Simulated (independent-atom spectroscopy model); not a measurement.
**Ion backscattering of NaFeCSO₇**

Material: NaFeCSO₇, density 2.446 g/cm³ (from a DFT-relaxed cell). Calculated for a thin film: kinematic factor at the mean atomic weight, Rutherford cross section in the laboratory frame with L'Ecuyer screening, area = atoms × cross section. Energy loss, isotope splitting and nuclear resonances are left out, resolution is ideal, and atoms about as light as the ion give no peak.

Conditions: 1 MeV ⁴He ions, scattering angle 160°.

```
energy (keV)  assignment  relative intensity  kinematic factor  cross section (b/sr)
         260           C                 4.3            0.2604                 0.159
         371           O                59.6            0.3708                 0.312
         505          Na                17.1            0.5053                 0.628
         615           S                37.3            0.6145                  1.36
         757          Fe               100.0            0.7569                  3.66
```

**Question.** How do the shares of the listed intensity compare with the atomic fractions?

**Answer.** Fe: 45.8 % of the intensity, 9.1 % of the atoms; O: 27.3 % of the intensity, 63.6 % of the atoms; S: 17.1 % of the intensity, 9.1 % of the atoms; Na: 7.9 % of the intensity, 9.1 % of the atoms; C: 2.0 % of the intensity, 9.1 % of the atoms. The Rutherford cross section grows roughly as Z².
